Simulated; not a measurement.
**Rb₃InF₆: zone-centre modes**

These are results of an electronic-structure code, DFT PBE, scalar-relativistic, plane waves, PAW, not measurements. Cutoff 420 eV, Γ-centred 4×4×4 k-points, Gaussian smearing of 0.05 eV. No spin polarisation.

Reference structure (relaxed at this level; it needn't be the usual structure):

```
Rb In F
1.0
     0.00000    4.76301    4.76301
     4.76301    0.00000    4.76301
     4.76301    4.76301    0.00000
Rb In F
3 1 6
Direct
  0.75000 0.75000 0.75000
  0.25000 0.25000 0.25000
  0.50000 0.50000 0.50000
  0.00000 0.00000 0.00000
  0.77924 0.22076 0.22076
  0.22076 0.22076 0.77924
  0.22076 0.77924 0.77924
  0.22076 0.77924 0.22076
  0.77924 0.22076 0.77924
  0.77924 0.77924 0.22076
```

Harmonic modes by finite displacements of 0.02 Å, without the LO–TO term.

Question: At this geometry, is the structure stable against these modes?

Answer: No: 6 modes are unstable, the strongest at 87i cm⁻¹.

Question: List the wavenumbers in cm⁻¹.

Answer: 87i, 87i, 87i, 28i, 28i, 28i, 0, 0, 0, 14, 14, 14, 76, 76, 76, 114, 114, 114, 183, 183, 183, 189, 189, 189, 367, 367, 429, 429, 429, 482.

Cost: 1 run of about 1 core-minutes, on Arm Neoverse V2 (shared hosts).